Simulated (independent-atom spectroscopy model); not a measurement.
Simulated ion backscattering from a thin film (Rutherford cross sections with L'Ecuyer screening, mean atomic weights, no energy loss or resonances); ideal resolution, and atoms about as light as the ion give no peak. Conditions: 2 MeV ⁴He ions, scattering angle 150°.

Question: Every element of the compound shows at least one peak. Which elements are present, and in what ratio?

```
energy (keV)  relative intensity
         770                23.8
        1376                81.6
        1552               100.0
```

In this model the signal per atom, relative to the largest, is 0.0793 for the peak at 770, 0.544 for the peak at 1376, 1.00 for the peak at 1552.

Answer: Ca₃Co₂O₆. Assignments: 770 O, 1376 Ca, 1552 Co. Intensity over signal per atom gives O 23.8/0.0793 ≈ 300, Ca 81.6/0.544 ≈ 150, Co 100.0/1.00 ≈ 100, in the ratio 6 : 3 : 2.
